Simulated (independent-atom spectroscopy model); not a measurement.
## Angle-resolved photoemission from 3.2 nm MoS₂ on Si

Model calculation of the angle-resolved photoelectron peak ratio of a uniform film on a substrate, with effective attenuation lengths from TPP-2M inelastic mean free paths (nominal band gaps) corrected for elastic scattering by the single-scattering albedo, Dirac-Hartree-Slater cross sections, magic-angle geometry in the dipole approximation. Angles are from the surface normal. Film MoS₂ (4.6 g/cm³) on Si (2.33 g/cm³), photon energy 1486.7 eV, peaks Mo 3p3/2 (film) and Si 2s (substrate).

Attenuation lengths: 1.84 nm for the film peak in the film, 2.18 nm for the substrate peak in the film and 2.75 nm in the substrate.

The ratio is R = R∞·[1 − exp(−d/(L_f cos θ))]/exp(−d/(L_s cos θ)), with L_f and L_s the first two lengths and R∞ = 1.452 the ratio of the bulk signals, which holds the third.

```
emission angle (°)  film/substrate ratio
                 0                  5.19
                10                  5.34
                20                  5.83
                30                  6.84
                40                  8.84
                45                  10.6
                50                  13.3
                55                  17.8
```
